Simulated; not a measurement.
BaF2 (fluorite, Fm-3m) at seven volumes, the unnamed program at the r²SCAN level (PAW), scaled uniformly. One row is withheld.

```json
[
 {"V (Å³/atom)": "18.027", "P (GPa)": "7.20", "gap on the k-mesh (eV)": "7.81"},
 {"V (Å³/atom)": "18.622", "P (GPa)": "4.37", "gap on the k-mesh (eV)": "7.67"},
 {"V (Å³/atom)": "19.216", "P (GPa)": "2.00", "gap on the k-mesh (eV)": "7.54"},
 {"V (Å³/atom)": "19.810", "P (GPa)": "0.00", "gap on the k-mesh (eV)": "7.41"},
 {"V (Å³/atom)": "20.404", "P (GPa)": "?", "gap on the k-mesh (eV)": "?"},
 {"V (Å³/atom)": "20.999", "P (GPa)": "-3.10", "gap on the k-mesh (eV)": "7.17"},
 {"V (Å³/atom)": "21.593", "P (GPa)": "-4.29", "gap on the k-mesh (eV)": "7.05"}
]
```

### Question
Fit the shown pressures and predict the withheld one.

### Answer
P = (3/2)B₀(x^(7/2) − x^(5/2))[1 + (3/4)(B′ − 4)(x − 1)] with x = (V₀/V)^(2/3). Least squares on the six rows gives V₀ = 19.810 Å³/atom, B₀ = 61.0 GPa, B′ = 4.73. At V = 20.404, x = 0.9805 and P = -1.68 GPa. The run itself gave -1.68 GPa.

### Question
Do the same for the gap.

### Answer
A parabola in y = ln(V/V₀) gives E_g = 7.41 + (-4.2)y + (0)y² eV; at y = 0.0295 that is 7.29 eV. The run gave 7.29 eV.

Symmetry was held in the r²SCAN relaxation. Scalar-relativistic: spin–orbit coupling is off unless named, which matters more the heavier the elements.

Potentials: the later of the program's two PAW sets.
